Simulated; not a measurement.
According to the unnamed program at the LDA level (PAW), SrHfO3 in the cubic perovskite structure (Pm-3m) relaxes to a = 4.068 Å. Sr has 12 nearest neighbours from 2.88 Å (cuboctahedral); Hf has 6 nearest neighbours from 2.03 Å (octahedral). Against the elements it lies at -3.48 eV/atom, with no fitted shifts.

It is gapped at this level: 3.70 eV (indirect). The valence maximum lies at R and the conduction minimum at Γ.

An equation-of-state fit gives a bulk modulus of 1840 kbar. The relaxed-ion elastic constants in GPa are C11 = 397, C12 = 78.3, C44 = 82.9. The elastic constants imply a Debye temperature near 519 K. Perturbation theory gives ε∞ = 4.48. Born charges are Sr +2.59, Hf +5.80, O -2.79 e. The phonon dispersion is unstable, down to 186i cm⁻¹. Without the LO–TO term the highest mode at Γ lies at 614 cm⁻¹.

The first step of the workflow began from a Materials Project structure, measured or hypothetical; the Crystallography Open Database files this formula in space group No. 221, but the cells were not matched. Its standing as an ambient phase is unchecked. The cell was relaxed with LDA under the symmetry of its start. The run is not spin-polarised. The references are the lowest solids computed at this level, not always the standard phases (solids in place of the gases). Spin–orbit coupling is left out wherever it is not named.

Potentials: the later of the program's two PAW sets.
